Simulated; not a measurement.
## Cm2Se in the antifluorite structure

Computed with an electronic-structure code (plane waves, PAW, 420 eV cutoff): PBEsol, scalar-relativistic, collinear spin, 8×8×8 k-mesh, Gaussian smearing of 0.05 eV; PAW files: the program's generated set soft_2.

```cif
data_structure
_symmetry_space_group_name_H-M 'P 1'
_symmetry_Int_Tables_number 1
_cell_length_a 4.8128
_cell_length_b 4.8128
_cell_length_c 4.8128
_cell_angle_alpha 60.000
_cell_angle_beta 60.000
_cell_angle_gamma 60.000
_cell_volume 78.83
loop_
_atom_site_label
_atom_site_type_symbol
_atom_site_fract_x
_atom_site_fract_y
_atom_site_fract_z
_atom_site_occupancy
Cm1 Cm 0.25000 0.25000 0.25000 1
Cm2 Cm 0.75000 0.75000 0.75000 1
Se1 Se 0.00000 0.00000 0.00000 1
```

The cell came from substitution into a structure type; whether the compound takes it is for experiment to say.

Magnetic state: ferromagnetic, site spin moments Cm 6.76 μB.

Cell and atoms are those of this level's equilibrium.

Path: Γ–X–U | K–Γ–L–W–X, with Γ = (0.000, 0.000, 0.000), X = (0.500, 0.000, 0.500), U = (0.625, 0.250, 0.625), K = (0.375, 0.375, 0.750), L = (0.500, 0.500, 0.500), W = (0.500, 0.250, 0.750) in reciprocal vectors of the calculation's cell.

Task: Is it a metal or an insulator, and if it has a gap, where are the band edges on this path?

Result: A metal: bands cross the Fermi level.

Bands as a text map, energy in eV from the Fermi level (dashes), each leg drawn with the same width, + spin up, o spin down, # both:
```
  3.71 |++        ##oooo+ + #o+++   o  ++++ #o    oo#o  
  3.43 | ++o   oo#  oo   +oo     + ++o#oo ooo o oooo +oo
  3.14 |  + #o#++ oo  oo +o  +    #      o + o###o  oo++
  2.86 |  ++ o+++   oooo#o +o    +  ++    +++#   ##o  ++
  2.57 |        +++++++++ +o++     #o    +  o      +++  
  2.29 |   +o  ++++++    o          +ooooooo++    ++++++
  2.00 |   + ++  ++  +  o ++      +  +###oo++ +  ++  +  
  1.71 |   o++     ++o##  #o+       oo###++o ++++  ++   
  1.43 |     o     oo++++ #oo     o#o    oo oo+ ++#o    
  1.14 |ooooooooooooooooo#o#oooooooo+      oo#oooooooooo
  0.86 |oooo#oooooooooooo#ooooooooooo#ooo#o##ooooooooooo
  0.57 |oooo#ooooooooooooooooooooooooo#####ooooooooooooo
  0.29 |   oooo      ooo#ooo         #+++###ooooooo     
  0.00 |---oooooooooooooo-+#o------o##oo#oo##ooooooooooo
 -0.29 |ooo#o  oooo  +++ ++ ooooooo+ooooo#  ++   +  oooo
 -0.57 |   o #    +++   + o#+       +     #o ++++ +++   
 -0.86 |      #+++ oo###oo+ o      o       +ooooo#ooo+++
 -1.14 |  ++++ oooo++    + ++     #+        +     ++ ooo
 -1.43 |  #+ ++  ++   +++   ++    +          +++++++++  
 -1.71 | ++   ++++++++       #+ +#                  ++++
 -2.00 |#o                    ###                       
 -2.29 |                                                
 -2.57 |   ++++          ++++                           
 -2.86 |++++++++++++++++++++++++++++++++++++++++++++++++
 -3.14 |++++++++++++++++++++++++++++++++++++++++++++++++
 -3.43 | ++ +++++++++++++++  +   ++        +++++++++++++
 -3.71 |+                     +++                       
 -4.00 |      oooooooooo                     ooooooooooo
        Γ      X      UK       Γ       L       W       X
```

Without a U the 5f levels of Cm lie too near the Fermi level, so their share of the states there, and what hangs on it, is overstated. These numbers lack spin–orbit coupling. Site moments are of spin, integrated over atomic spheres. No antiparallel order was tried.

Time and hardware: the run behind this (3 atoms in its input, 2 SCF iterations) took 17 s on 4 threads of Arm Neoverse V1, with a peak memory of 0.68 GiB. The command was `dft run input.yaml --threads 4 --pin off --max-ram 4096MiB --backend cpu --events-out ev --progress --plain --runs-dir out`. The host was shared with other jobs. The program was a development build.
